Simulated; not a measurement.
A decomposition energy, worked out: Ba3PrBr

The calculation used DFT PBE, scalar-relativistic, plane waves, PAW, and for the lanthanide a 4f-in-core norm-conserving potential. The cells use cutoffs of 420 to 660 eV and Γ-centred k meshes spaced at most about 0.3 Å⁻¹ (about 0.25 or finer for metals, 2π included). No spin polarisation.

The zero of energy is the elements' standard structures at the same level; no fitted shifts are applied. The references include crystalline Br.

Temperature and zero-point effects are left out. The reference form of Br is held partly by dispersion forces, which this level lacks.

A trial structure of Ba3PrBr (reached from: random cell; relaxed: space group Pm-3m (No. 221), a = 6.348 Å) has a formation energy of -0.372 eV/atom. At its composition the lowest mixture among the elements and 4 reference phases computed alike (others may be missing) consists of these:

| phase | source | ΔE_f (eV/atom) |
| --- | --- | --- |
| Ba (solid) | element | -0.001 |
| Pr (solid) | element | 0.000 |
| BaBr2 (Pnma) | COD | -2.246 |

The lowest database cell of Ba (-0.001) lies slightly below the reference, hence the non-zero entry.

Problem. Write the balanced decomposition and find its energy per atom, per formula unit and per mole of formula units.

Solution. Balancing Ba, Pr and Br gives 2 Ba3PrBr → 5 Ba + 2 Pr + BaBr2. The left side holds 10 atoms, and the products take 5/10 (Ba), 2/10 (Pr) and 3/10 (BaBr2) of them. The mixture therefore lies at 5/10 × (-0.001) + 2/10 × (0.000) + 3/10 × (-2.246) = -0.674 eV/atom. The reaction energy is -0.674 − (-0.372) = -0.302 eV/atom. Times 5 atoms that is -1.510 eV per Ba3PrBr, and times 96.485 it is -146 kJ per mole of Ba3PrBr. Decomposition is downhill, so the trial structure is unstable against this mixture.

The lanthanide is trivalent by construction, without f bands, f moments or other valences. The reference runs of the other elements, and any phases without the lanthanide, used 420 eV, which shifts energies against them by under 10 meV/atom. The lanthanide's reference is the lowest of its hcp, dhcp and fcc cells.
